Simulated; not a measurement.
Ba3CoN3 — electric field gradients

The cell is a Materials Project structure (computed, not necessarily an observed phase), taken as it stands.

Space group P6_3/m (No. 176); a = 8.1085, c = 5.6325 Å, γ = 120.00°.

```
site  Wyckoff  site symmetry       x       y       z
  Ba       6h            m..  0.9188  0.6362  0.2500
  Co       2c           -6..  0.6667  0.3333  0.7500
   N       6h            m..  0.8723  0.5591  0.7500
```

One atom of each set is listed.

Computed with an electronic-structure code: DFT, PBE, plane waves and PAW, scalar-relativistic, collinear spin, 420 eV cutoff, Γ-centred 5×5×6 k-points, Fermi–Dirac smearing 0.05 eV. Start moments as typed (μB): 4 on each Co, none on the rest. The program fits them to the shells of the files, so those used differ somewhat.

V_zz is the principal component of the electric field gradient with the largest magnitude, η = (V_xx − V_yy)/V_zz and C_Q = eQV_zz/h. ν_Q = 3|C_Q|/[2I(2I − 1)].

137Ba: I = 3/2, Q = 236.0 mb; Co-59: I = 7/2, Q = 420.0 mb; 14N: I = 1, Q = 20.44 mb. Q values from Pyykkö, Mol. Phys. 116, 1328 (2018).

Problem. Give the quadrupolar parameters of the distinct sites.

Solution. 

```
site  atoms                               first shell  C_Q (MHz)     η  ν_Q (MHz)
  Ba      6                        5 N at 2.79–3.14 Å       66.2  0.03       33.1
  Co      2                             3 N at 1.75 Å       -103  0.00       7.38
   N      6  1 Co at 1.75 Å; also 5 Ba at 2.79–3.14 Å     -0.649  0.39      0.973
```

An axis of threefold or higher order runs through Co, so V_zz lies along it and η is zero.

The largest force is 0.3 eV/Å, so the atoms aren't at the calculated equilibrium and relaxing them would move these values. The run finds no gap above 0.1 eV (a metal, or nearly one), so the gradients can move by 10 % or more with the k-mesh. Without spin–orbit coupling (the program notes it for Ba) the gradients can shift by some per cent, and by up to a factor of two, as the program warns. Semilocal functionals can leave a metal where correlation in the d or f shell opens a gap in the real compound, and that would change the values at and beside Co. With these PAW files V_zz is typically within 2 to 3 % of all-electron values, but misses above 10 % occur on Co. The run lost most of its start moments on Co; a state with other moments may lie lower. All moments are parallel here, as the start or the cell imposes; many such compounds order antiparallel, where fields and spin densities carried over to other atoms largely cancel. The magnetic order is the one that the run reached from its start moments, not necessarily the measured one (the real compound may not order at all).

Timing: the run behind this (14 atoms in its input) took 5.2 min (wall time) on one thread of Intel Xeon at 2.5 GHz (Skylake/Cascade Lake), with a peak memory of 1.2 GiB. Command: `dft run input.yaml --threads 1 --pin off --max-ram 3072MiB --backend cpu --events-out ev --progress --plain --runs-dir out`. The host was shared, and the program was a development build.
